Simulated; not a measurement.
Zn started on an Al site and Zn started on an Al site, 6.95 Å apart on the ideal sites in zincblende AlAs, 64 atoms, charge 0

Level of theory: DFT, r2SCAN, PAW, plane waves.

Input:

```yaml
crystal:
  lattice:
    - [11.348197, 0.000000, 0.000000]
    - [0.000000, 11.348197, 0.000000]
    - [0.000000, 0.000000, 11.348197]
  atoms:
    - { symbol: Al, position: [0.001195, 0.001120, 0.001108] }
    - { symbol: Al, position: [0.000757, 0.000603, 0.500370] }
    - { symbol: Al, position: [0.000707, 0.501427, 0.997932] }
    - { symbol: Al, position: [0.000587, 0.499592, 0.499709] }
    - { symbol: Al, position: [0.501373, 0.000633, 0.998047] }
    - { symbol: Al, position: [0.499609, 0.000310, 0.499948] }
    - { symbol: Al, position: [0.498873, 0.498927, 0.002557] }
    - { symbol: Al, position: [0.250432, 0.250346, 0.500746] }
    - { symbol: Al, position: [0.250237, 0.750217, 0.999920] }
    - { symbol: Al, position: [0.251696, 0.750105, 0.498485] }
    - { symbol: Al, position: [0.750108, 0.250295, 0.999877] }
    - { symbol: Al, position: [0.750400, 0.251743, 0.498539] }
    - { symbol: Al, position: [0.750061, 0.749722, 0.000815] }
    - { symbol: Al, position: [0.749169, 0.749132, 0.502303] }
    - { symbol: Al, position: [0.250552, 0.001996, 0.248826] }
    - { symbol: Al, position: [0.251791, 0.001285, 0.750548] }
    - { symbol: Al, position: [0.252791, 0.500880, 0.249740] }
    - { symbol: Al, position: [0.250451, 0.499886, 0.750010] }
    - { symbol: Al, position: [0.750083, 0.000647, 0.249862] }
    - { symbol: Al, position: [0.750723, 0.000213, 0.750168] }
    - { symbol: Al, position: [0.749094, 0.499275, 0.251473] }
    - { symbol: Al, position: [0.749225, 0.501997, 0.748914] }
    - { symbol: Al, position: [0.002068, 0.250696, 0.248852] }
    - { symbol: Al, position: [0.001220, 0.252111, 0.750566] }
    - { symbol: Al, position: [0.000816, 0.749882, 0.249997] }
    - { symbol: Al, position: [0.000028, 0.750962, 0.750126] }
    - { symbol: Al, position: [0.500739, 0.252859, 0.249615] }
    - { symbol: Al, position: [0.499539, 0.250515, 0.750351] }
    - { symbol: Al, position: [0.499285, 0.748843, 0.251677] }
    - { symbol: Al, position: [0.502050, 0.749098, 0.749144] }
    - { symbol: Zn, position: [0.501394, 0.501010, 0.499052] }
    - { symbol: Zn, position: [0.252365, 0.252901, 0.000295] }
    - { symbol: As, position: [0.125704, 0.125775, 0.123713] }
    - { symbol: As, position: [0.124800, 0.124984, 0.625707] }
    - { symbol: As, position: [0.125030, 0.624394, 0.124745] }
    - { symbol: As, position: [0.124619, 0.625582, 0.624944] }
    - { symbol: As, position: [0.624488, 0.124907, 0.125030] }
    - { symbol: As, position: [0.625444, 0.124854, 0.624989] }
    - { symbol: As, position: [0.624886, 0.624766, 0.126005] }
    - { symbol: As, position: [0.622999, 0.622869, 0.624039] }
    - { symbol: As, position: [0.373967, 0.374254, 0.125429] }
    - { symbol: As, position: [0.374434, 0.374313, 0.625125] }
    - { symbol: As, position: [0.375489, 0.875076, 0.125064] }
    - { symbol: As, position: [0.374948, 0.874210, 0.625433] }
    - { symbol: As, position: [0.875318, 0.375252, 0.124829] }
    - { symbol: As, position: [0.874552, 0.375199, 0.625121] }
    - { symbol: As, position: [0.874973, 0.874529, 0.125645] }
    - { symbol: As, position: [0.875247, 0.875384, 0.624622] }
    - { symbol: As, position: [0.375604, 0.125686, 0.374709] }
    - { symbol: As, position: [0.373173, 0.125079, 0.877327] }
    - { symbol: As, position: [0.374437, 0.623574, 0.376895] }
    - { symbol: As, position: [0.375391, 0.624595, 0.875482] }
    - { symbol: As, position: [0.875877, 0.124815, 0.374825] }
    - { symbol: As, position: [0.875602, 0.125269, 0.875154] }
    - { symbol: As, position: [0.874559, 0.624850, 0.375672] }
    - { symbol: As, position: [0.874472, 0.625565, 0.874930] }
    - { symbol: As, position: [0.125899, 0.375373, 0.374837] }
    - { symbol: As, position: [0.125345, 0.373328, 0.877087] }
    - { symbol: As, position: [0.124820, 0.875671, 0.374839] }
    - { symbol: As, position: [0.125189, 0.875452, 0.875100] }
    - { symbol: As, position: [0.623997, 0.374223, 0.376695] }
    - { symbol: As, position: [0.624684, 0.375490, 0.875411] }
    - { symbol: As, position: [0.624979, 0.874493, 0.375587] }
    - { symbol: As, position: [0.625918, 0.874217, 0.875118] }
  symmetry: { detect: false }
kpoints:
  mp_grid: { grid: [1, 1, 1], shift: [0.25, 0.25, 0.25] }
hamiltonian:
  xc: r2scan
scf:
  occupations: { method: fermi_dirac, width: 0.01 }
output:
  forces: true
  eigenvalues: true
  populations: true
  eigenstates: { kpoints: [[0.25, 0.25, 0.25]], e_range: [-6.0, 6.0], localisation: true }
  write_density: true
  write_potential: true
  elf: true
  volumetric_format: npy
```

Command:

```sh
dft run in.yaml --threads 4 --pin off --max-ram 61750MiB --runs-dir r --events-out ev --progress --plain --backend cuda --devices 0, --max-vram 37GiB
```

The program printed, less machine lines and repeats, with […] for rows cut from tables:

```
Pseudopotentials: kind: paw
Functional definition: r2SCAN
  parameter k0 = 0.174
  parameter k1 = 0.065
  parameter a1 = 4.9479
  exchange = r2scan_x(k0 = k0, k1 = k1, a1 = a1)
  correlation = r2scan_c
Crystal: 64 atoms, lattice volume = 1461.439 Å³
Basis set: ecut = 500 eV, 37193 PW (Γ), exchange–correlation on 360×360×360 points (64 copies of the dense FFT grid, shifted against one another)
Bands: 361, of which v1, the nominal top of the filled ones, is band 297 counted from 1 (296 counted from 0)
Symmetry: 1 space group operations
k-points: 1
Non-local potential: Al, projectors of the file, l = 0: 2, l = 1: 2, l = 2: 1
Non-local potential: Zn, projectors of the file, l = 0: 2, l = 1: 2, l = 2: 3, l = 3: 1
Non-local potential: As, projectors of the file, l = 0: 2, l = 1: 2, l = 2: 3, l = 3: 1
PAW form: soft (Blöchl's): semilocal exchange-correlation on the pseudo side does not see the compensation charge
PAW frozen core: Al, regenerated for the run's functional (the file was generated under x = pbe(κ = 0.804, μ = 0.2195149727645171), c = pbe(β = 0.06672455060314922))
PAW frozen core: Zn, regenerated for the run's functional (the file was generated under x = pbe(κ = 0.804, μ = 0.2195149727645171), c = pbe(β = 0.06672455060314922))
PAW frozen core: As, regenerated for the run's functional (the file was generated under x = pbe(κ = 0.804, μ = 0.2195149727645171), c = pbe(β = 0.06672455060314922))
PAW one-centre angular grid: Al, 302 points (default); XC on 160 Gauss nodes
PAW one-centre angular grid: Zn, 590 points (default); XC on 261 of its mesh's 2673 points in the sphere
PAW one-centre angular grid: As, 590 points (default); XC on 160 Gauss nodes
Initial density: superposition of atomic densities (neutral atoms: chi_scale 0, normalization atom), corrected by the library's trained network
Initial wavefunctions: pseudopotential atomic-orbital guess
Functional: x = r2scan, c = r2scan; τ floored in thin density (d = 2e-4 eV/Å³)
SCF iter   1: F=—  HF=-178566.792796 eV  |F-HF|=—  |Δ(HF+E_count)|=         —  Δρ=5.03e-3  dr2=6.41e-1  dr2_τ=2.67e-1  ethr=1.77e-3  ⟨swp⟩=6.0  Hψ=1388  notcnv=0  defer=21
preconditioner: auto → Resta (q_TF=auto, 2.348 Å⁻¹)  ε∞=4.1  [insulator: Δε(μ)=0.102 eV  Ē_g=9.091 eV  σ=0.010 eV  W_gap=0.99  n_scr=304 (ndim 8)  ℏωp=16.1 eV  f_vac=0.010  D(μ)=2.38/eV (n_scr^D=0)  ε∞_Penn≈4.1]
SCF iter   2: F=—  HF=-178567.349116 eV  |F-HF|=—  |Δ(HF+E_count)|=   5.56e-1  Δρ=2.27e-3  dr2=1.29e-1  dr2_τ=1.26e-3  ethr=1.08e-4  ⟨swp⟩=3.0  Hψ=726  notcnv=0  defer=56
SCF iter   3: F=—  HF=-178567.326945 eV  |F-HF|=—  |Δ(HF+E_count)|=   2.22e-2  Δρ=1.52e-3  dr2=3.87e-2  dr2_τ=3.03e-4  ethr=2.17e-5  ⟨swp⟩=2.0  Hψ=418  notcnv=0  defer=56
SCF iter   4: F=—  HF=-178567.320831 eV  |F-HF|=—  |Δ(HF+E_count)|=   6.11e-3  Δρ=6.89e-4  dr2=6.96e-3  dr2_τ=9.82e-5  ethr=6.51e-6  ⟨swp⟩=2.0  Hψ=529  notcnv=0  defer=56
SCF iter   5: F=—  HF=-178567.319918 eV  |F-HF|=—  |Δ(HF+E_count)|=   9.13e-4  Δρ=2.35e-4  dr2=9.53e-4  dr2_τ=1.18e-5  ethr=1.17e-6  ⟨swp⟩=2.0  Hψ=431  notcnv=0  defer=56
SCF iter   6: F=—  HF=-178567.319320 eV  |F-HF|=—  |Δ(HF+E_count)|=   5.98e-4  Δρ=6.09e-5  dr2=8.49e-5  dr2_τ=8.11e-7  ethr=1.60e-7  ⟨swp⟩=2.0  Hψ=550  notcnv=0  defer=56
SCF iter   7: F=—  HF=-178567.321139 eV  |F-HF|=—  |Δ(HF+E_count)|=   1.82e-3  Δρ=2.01e-5  dr2=1.20e-5  dr2_τ=1.74e-7  ethr=1.43e-8  ⟨swp⟩=2.0  Hψ=562  notcnv=0  defer=56
SCF iter   8: F=—  HF=-178567.321140 eV  |F-HF|=—  |Δ(HF+E_count)|=   7.04e-7  Δρ=9.80e-6  dr2=1.76e-6  dr2_τ=2.50e-8  ethr=2.02e-9  ⟨swp⟩=2.0  Hψ=557  notcnv=0  defer=56
SCF iter   9: F=—  HF=-178567.321141 eV  |F-HF|=—  |Δ(HF+E_count)|=   1.00e-6  Δρ=3.37e-6  dr2=2.76e-7  dr2_τ=2.62e-9  ethr=2.96e-10  ⟨swp⟩=2.0  Hψ=557  notcnv=0  defer=56
SCF iter  10: F=-178567.321141 eV  HF=-178567.321141 eV  |F-HF|=5.25e-8  |Δ(HF+E_count)|=   6.43e-8  Δρ=1.46e-6  dr2=4.41e-8  dr2_τ=4.88e-10  ethr=1.68e-11  ⟨swp⟩=17.0  Hψ=3252  notcnv=0
SCF 1 converged in 10 iterations: F = -178567.321141 eV  dr2 = 4.41e-8
  greatest PAW one-centre occupation: 0.999 electrons in one spin orbital (limit 2), on the As atom at site 57 (counted from 0), in its partial waves of l = 2
NSCF: frozen V_eff on 1 k-points
SCF converged after 10 iterations
Free energy (F): -178567.321141 eV
Harris-Foulkes:  -178567.321141 eV  (|F-HF|=5.25e-8)
Internal energy: -178567.309274 eV  (E = F + TS)
E sigma→0 (E₀):  -178567.315208 eV
Entropy (-TS):   -0.011866 eV (-0.185 meV/atom)
Fermi energy:    6.086829 eV
--- Per-component energies (eV) ---
  E_band       = -8916.074943
  E_kinetic    = 4269.613288
  E_local      = -72485.533928  (includes V_loc(G=0)·N_el)
  E_nonlocal   = -19915.164015
  E_hartree    = 38336.508262
  E_xc         = -3732.233674
  E_vxc        = -3745.897215  (∫ρ·V_xc dr)
  E_paw        = -77027.294321  (= ΣΔE_a)
  E_vpaw       = 6106.307530  (= ΣTr[D̂ρ^β])
  E_aug_tail   = -0.000316  (compensation charges beyond the density's cutoff)
  E_vtau       = 181.602728  (kinetic-family band-sum trace: ∫τ·v_τ [+ j·A + Jᵃ·Aᵃ] dr)
  E_ewald      = -47964.399043
  E_core_change = -48.805527  (= ΣΔE_core)
  E_smearing   = -0.011866  (= −TS)
  E_closure    = 0.000000  (closes the sum)
  Σ components = -178567.321141   (vs F -178567.321141, Δ=0.00e0)
--- Forces (eV/Å), atoms counted from 1 ---
  atom   1  Al     0.00102683     0.00744036    -0.02666042
  atom   2  Al    -0.00102962     0.01136751    -0.02164776
  atom   3  Al     0.01807438    -0.00043136    -0.02335913
  atom   4  Al     0.00162282     0.00762369     0.00634660
  atom   5  Al     0.01156776     0.00977220    -0.02157589
  atom   6  Al    -0.00085153     0.00691189     0.00189349
  atom   7  Al    -0.00285382    -0.00650179    -0.01597527
  atom   8  Al     0.00868562    -0.00966323    -0.03165356
  atom   9  Al     0.01141022     0.00785639    -0.01109850
  atom  10  Al     0.02047448     0.00776490    -0.02567213
  atom  11  Al     0.00440838    -0.00779604    -0.00948810
  atom  12  Al    -0.00445095     0.01630561    -0.02408656
  atom  13  Al     0.00619895     0.01017918    -0.02127818
  atom  14  Al     0.00072318     0.00576912    -0.01391979
  atom  15  Al     0.03110163     0.00078965    -0.01438463
  atom  16  Al     0.01171058     0.00327595    -0.00352666
  atom  17  Al     0.00994096    -0.01584939    -0.01083023
  atom  18  Al     0.03461866     0.03135055    -0.01263511
  atom  19  Al     0.01066579     0.00159324    -0.00032423
  atom  20  Al     0.01095073     0.00591518    -0.00224686
  atom  21  Al     0.00008621     0.02019534     0.00073778
  atom  22  Al     0.00054328    -0.00639351    -0.01601177
  atom  23  Al    -0.00163559     0.02405141    -0.01024788
  atom  24  Al     0.00226006     0.00395888    -0.00482846
  atom  25  Al     0.00226675    -0.00049495    -0.00783357
  atom  26  Al     0.00139404    -0.00178423    -0.00639811
  atom  27  Al    -0.01586043     0.01596417    -0.00890142
  atom  28  Al     0.03687714     0.03213318    -0.01530198
  atom  29  Al     0.02070557     0.00313199    -0.00307560
  atom  30  Al    -0.00269084     0.00274898    -0.01957031
  atom  31  Zn     0.02960150     0.03945668    -0.02207820
  atom  32  Zn     0.04486417     0.02142954    -0.03575009
  atom  33  As    -0.08786704    -0.10775079     0.09967173
  atom  34  As     0.01222285    -0.00003625     0.01920412
  atom  35  As    -0.01169599     0.01286349     0.02424959
  atom  36  As    -0.00300049    -0.02488006     0.02061310
  atom  37  As     0.01168748    -0.00282993    -0.00974686
  atom  38  As    -0.02225205    -0.01456979     0.02397698
  atom  39  As    -0.00219421    -0.00117742     0.01764612
  atom  40  As     0.05875083     0.06750510     0.08501548
  atom  41  As     0.07885156     0.04932249     0.07730588
  atom  42  As    -0.10170790    -0.09576829     0.10267817
  atom  43  As    -0.03319672    -0.00098968     0.00735000
  atom  44  As     0.01466756     0.01786377    -0.00329996
  atom  45  As    -0.00659457    -0.01426080     0.01574817
  atom  46  As     0.00140722    -0.00453142     0.01570142
  atom  47  As    -0.01102684     0.01449273     0.00231229
  atom  48  As    -0.00693721    -0.00639024     0.01555012
  atom  49  As    -0.02528426    -0.00136953     0.02090648
  atom  50  As     0.03750795    -0.08958596    -0.05191739
  atom  51  As    -0.08880592     0.07796077    -0.03372207
  atom  52  As    -0.00015804    -0.01273552     0.00013138
  atom  53  As    -0.00844407    -0.02274254     0.00483327
  atom  54  As    -0.02033007    -0.00795015     0.00952282
  atom  55  As    -0.00355495    -0.00688724    -0.00039101
  atom  56  As    -0.00598600     0.00873729     0.01045473
  atom  57  As    -0.00280509    -0.00706476     0.00030471
  atom  58  As    -0.10023441     0.04105655    -0.05876727
  atom  59  As    -0.00258361    -0.00786946     0.01095819
  atom  60  As    -0.00269019    -0.00706606     0.01551420
  atom  61  As     0.06797040    -0.09380039    -0.03817876
  atom  62  As    -0.01949257    -0.00529771     0.00555045
  atom  63  As    -0.00703625    -0.00966494     0.01260803
  atom  64  As    -0.01167348     0.00728436     0.00958023
  max |Σ_I F_I| component: 7.92e-5 eV/Å
--- Band table (eV) ---
  k-point 0: bands = ["-28.9989", "-28.9967", "-28.9920", "-28.9919", "-28.9894", "-28.9885", "-28.9861", "-28.9858", "-28.9856", "-28.9852", "-28.9841", "-28.9832", "-28.9821", "-28.9789", "-28.9788", "-28.9787", "-28.9785", "-28.9777", "-28.9760", "-28.9754", "-28.9739", "-28.9729", "-28.9719", "-28.9718", "-28.9714", "-28.9701", "-28.9693", "-28.9683", "-28.9673", "-28.9664", "-28.9663", "-28.9 …
--- Löwdin populations: 64 sites ---
  site symbol       q [e]
     0     Al      2.5521
     1     Al      2.5461
     2     Al      2.5501
     3     Al      2.5443
     4     Al      2.5504
     5     Al      2.5449
     6     Al      2.5469
     7     Al      2.5504
     8     Al      2.5448
     9     Al      2.5502
    10     Al      2.5450
    11     Al      2.5502
    12     Al      2.5442
    13     Al      2.5463
    14     Al      2.5525
    15     Al      2.5511
    16     Al      2.5526
    17     Al      2.5594
    18     Al      2.5443
    19     Al      2.5445
    20     Al      2.5503
    21     Al      2.5468
    22     Al      2.5524
    23     Al      2.5509
    24     Al      2.5444
    25     Al      2.5440
    26     Al      2.5528
    27     Al      2.5598
    28     Al      2.5498
    29     Al      2.5471
    30     Zn     10.7241
    31     Zn     10.7208
    32     As     15.5427
    33     As     15.3940
    34     As     15.3934
    35     As     15.3815
    36     As     15.3933
    37     As     15.3806
    38     As     15.3942
    39     As     15.6174
    40     As     15.6250
    41     As     15.5282
    42     As     15.3794
    43     As     15.3934
    44     As     15.3788
    45     As     15.3940
    46     As     15.3863
    47     As     15.3962
    48     As     15.3941
    49     As     15.5783
    50     As     15.5985
    51     As     15.3895
    52     As     15.3817
    53     As     15.3895
    54     As     15.3861
    55     As     15.3983
    56     As     15.3943
    57     As     15.5809
    58     As     15.3825
    59     As     15.3895
    60     As     15.5963
    61     As     15.3898
    62     As     15.3860
    63     As     15.3981
  spilling = 0.003493 (of n_electrons = 594.000000)
```

Total energies depend on the potentials used, so only differences within one code and one set of settings carry meaning.

The atoms are those of an earlier PBEsol relaxation. Here the gap at the Fermi level is small or a level is partly filled: electrons or holes probably sit in a band, so the moment and any printed charge correction needn't be those of a localised defect.

Time: 17 s of wall time on one NVIDIA H100 with 4 processor threads, on a host shared with other runs; peak host memory 3.7 GiB.
